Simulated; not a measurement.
Relaxed-ion elastic tensor of GaAs (zinc blende, F-43m) in GPa (Voigt order), PBEsol in a plane-wave PAW code; density 5.30 g/cm³, 22.66 Å³ per atom.

```
 110  49.2  49.2   0.0   0.0   0.0
49.2   110  49.2   0.0   0.0   0.0
49.2  49.2   110   0.0   0.0   0.0
 0.0   0.0   0.0  55.0   0.0   0.0
 0.0   0.0   0.0   0.0  55.0   0.0
 0.0   0.0   0.0   0.0   0.0  55.0
```

Is the crystal mechanically stable?

Yes: the smallest eigenvalue of C is 55.0 GPa.

Work out the Voigt, Reuss and Hill averages.

K_V = 69.4, K_R = 69.4, K_H = 69.4; G_V = 45.1, G_R = 41.5, G_H = 43.3 GPa.

Give Young's modulus, Poisson's ratio, Pugh's ratio and the universal anisotropy index.

E = 9KG/(3K + G) = 108 GPa; ν = 0.24; K/G = 1.60 (brittle by the Pugh limit of 1.75); A_U = 5G_V/G_R + K_V/K_R − 6 = 0.44.

Estimate the sound speeds and the Debye temperature.

v_l = √((K + 4G/3)/ρ) = 4900 m/s, v_t = √(G/ρ) = 2860 m/s, mean 3170 m/s; Θ = (h/k)(3n/4πV)^(1/3) v_m = 334 K.

Give the Zener ratio and Young's modulus along [100], [110] and [111].

A = 2C44/(C11 − C12) = 1.82; 1/E = S11 − 2(S11 − S12 − S44/2)Γ with Γ = 0, 1/4, 1/3 gives 79.3, 112, 131 GPa.

The cell was relaxed with PBEsol under the symmetry of its start.

Potentials: the earlier of the program's two PAW sets. The files were generated under PBE; for other functionals the program regenerates the frozen cores, and for LDA and PBEsol the local potential too.
